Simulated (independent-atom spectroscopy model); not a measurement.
Model calculation of the angle-resolved photoelectron peak ratio of a uniform film on a substrate, with effective attenuation lengths from TPP-2M inelastic mean free paths (nominal band gaps) corrected for elastic scattering by the single-scattering albedo, Dirac-Hartree-Slater cross sections, magic-angle geometry in the dipole approximation. Angles are from the surface normal. Film Ag (10.08 g/cm³) on SiC (3.21 g/cm³), photon energy 1486.7 eV, peaks Ag 3d5/2 (film) and C 1s (substrate).

Attenuation lengths: 1.28 nm for the film peak in the film, 1.36 nm for the substrate peak in the film and 2.32 nm in the substrate.

Q: The model is R = R∞·[1 − exp(−d/(L_f cos θ))]/exp(−d/(L_s cos θ)), with L_f and L_s the lengths of the film and substrate peaks in the film, and R∞ = 6.807 the ratio of the two bulk signals. How thick is the film?

| emission angle (°) | film/substrate ratio |
| --- | --- |
| 0 | 31.0 |
| 10 | 32.0 |
| 20 | 35.3 |
| 30 | 42.2 |
| 40 | 56.3 |
| 45 | 69.0 |
| 50 | 89.4 |
| 55 | 125 |

A: d = 2.3 nm. At normal emission 1 − exp(−d/L_f) = 0.835 and exp(−d/L_s) = 0.183, which gives R ≈ 31.0.
